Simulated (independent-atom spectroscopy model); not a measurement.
# BaPdF₄: calculated X-ray and electron spectroscopy data

Density 5.068 g/cm³ (from a DFT-relaxed cell); formula mass 320 g/mol; mass fractions Ba 43.0 %, Pd 33.3 %, F 23.8 %.

**Photoelectron survey.** Simulated without chemical shifts from Dirac-Slater cross sections, dipole angular factors and TPP-2M paths; analyser transmission is flat. The TPP-2M gap parameter is set to 0, which shortens the paths if the solid is an insulator. Listed are full shells bound by more than 14 eV, with kinetic energy above 150 eV and area above 1 % of the strongest (a doublet is listed only if both partners pass the cuts on binding and kinetic energy, and then whole if its stronger partner passes 1 %); Auger lines and the 2s levels of N, O and F are left out, and shallow levels are bands in real solids.

Conditions: photon energy 1253.6 eV, 54.7° between source and analyser.

```csv
binding energy (eV),assignment,relative intensity
14.8,Ba 5p3/2,2.8
17.0,Ba 5p1/2,1.4
30.3,Ba 5s,1.4
50.9,Pd 4p3/2,8.6
55.7,Pd 4p1/2,4.4
87.1,Pd 4s,3.9
89.9,Ba 4d5/2,25.3
92.6,Ba 4d3/2,17.5
178.6,Ba 4p3/2,16.8
192.0,Ba 4p1/2,8.0
253.5,Ba 4s,6.5
335.2,Pd 3d5/2,62.6
340.5,Pd 3d3/2,42.9
532.3,Pd 3p3/2,35.8
559.9,Pd 3p1/2,17.1
671.6,Pd 3s,11.1
685.4,F 1s,79.8
780.5,Ba 3d5/2,100.0
795.7,Ba 3d3/2,67.2
```

**X-ray optical constants.** With n = 1 − δ + iβ, δ and β are computed by summing Henke factors over the formula unit; they are rough near edges. The attenuation length counts photoabsorption alone, and no critical angle is given where β exceeds 0.3 δ.

```csv
hν (eV),δ,β,attenuation length (μm),critical angle (°)
308,4.300e-03,1.054e-03,0.304,5.31
1310,4.538e-04,1.685e-04,0.447,–
1740,2.741e-04,6.753e-05,0.840,1.34
2293.2,1.595e-04,2.655e-05,1.62,1.02
4440,4.318e-05,5.404e-06,4.11,0.532
9070,1.104e-05,8.675e-07,12.5,0.269
17479.3,2.949e-06,7.425e-08,76.0,0.139
22162.9,1.816e-06,3.027e-08,147,0.109
```

The total electron density is 1.32 per Å³.

**Electron mean free paths.** Computed with TPP-2M (inelastic) and free-atom Dirac partial waves (elastic, transport); the effective attenuation length for overlayers is L = λ(1 − 0.738 ω) with albedo ω = λ/(λ + λ_tr). The TPP-2M gap parameter is set to 0, which shortens the paths if the solid is an insulator. Both formulas are extrapolated above 2 keV.

TPP-2M valence count per formula unit: 40; free-electron plasmon energy 22.9 eV.

```
energy (eV)  inelastic λ (nm)  elastic (nm)  transport (nm)  albedo  attenuation length (nm)
        300             0.838         0.669            2.10   0.285                    0.662
        314             0.862         0.685            2.19   0.282                    0.683
        500              1.17         0.872            3.36   0.259                    0.949
        700              1.49          1.04            4.81   0.237                     1.23
       1000              1.94          1.27            7.29   0.211                     1.64
       3000              4.63          2.45            31.2   0.129                     4.19
       3670              5.46          2.79            41.8   0.116                     5.00
      10000              12.6          5.41             187   0.063                     12.1
```
